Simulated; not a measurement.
SrSn₂As₂:
```
SrSn2As2
1.0
    2.12075     1.22442     8.99283
   -2.12075     1.22442     8.99283
    0.00000    -2.44883     8.99283
Sr Sn As
1 2 2
Cartesian
  0.00000   0.00000   0.00000
  0.00000   0.00000   5.64970
  0.00000   0.00000  21.32878
  0.00000   0.00000  16.00062
  0.00000   0.00000  10.97786
```

Relaxed with r²SCAN. Special points in fractions of this cell's reciprocal vectors: Γ (0.000, 0.000, 0.000); T (0.500, 0.500, 0.500); H2 (0.821, 0.179, 0.500); H0 (0.500, -0.179, 0.179); L (0.500, 0.000, 0.000); S0 (0.340, -0.340, 0.000); S2 (0.660, 0.000, 0.340); F (0.500, 0.000, 0.500).

**Question.** List the band energies nearest the Fermi level at these points for DFT-r²SCAN with PAW potentials.

**Answer.** In eV from the Fermi level; about four levels below and three above (degenerate sets whole), none deeper than 8.9 eV; points with the same levels are listed once.

| k | below | above |
|---|---|---|
| Γ | -2.20 -2.20 -1.79 -1.79 | 0.00 0.01 0.97 0.97 |
| T | -1.79 -1.79 -1.49 -1.02 | 0.12 1.39 1.39 |
| H2 | -3.82 -2.91 -2.53 -2.51 | 1.27 1.37 1.76 |
| L | -3.47 -3.29 -2.79 -1.34 | 0.13 1.30 1.37 |
| S0 | -3.82 -2.91 -2.59 -2.47 | 1.19 1.50 1.73 |
| F | -3.27 -3.03 -2.83 -2.16 | 0.55 0.73 1.25 |

Space group R-3m. The workflow started from a Materials Project entry (that database holds measured and hypothetical structures alike); the Crystallography Open Database files this formula in space group No. 166, but the cells were not matched. Its standing as an ambient phase is unchecked. Symmetry was held in the r²SCAN relaxation; its stability against distortions is not shown here. The Fermi level of a semimetal is unsure by some 0.05 eV on such meshes. Scalar-relativistic: spin–orbit coupling is off unless named, which matters more the heavier the elements.

Potentials: the later of the program's two PAW sets.
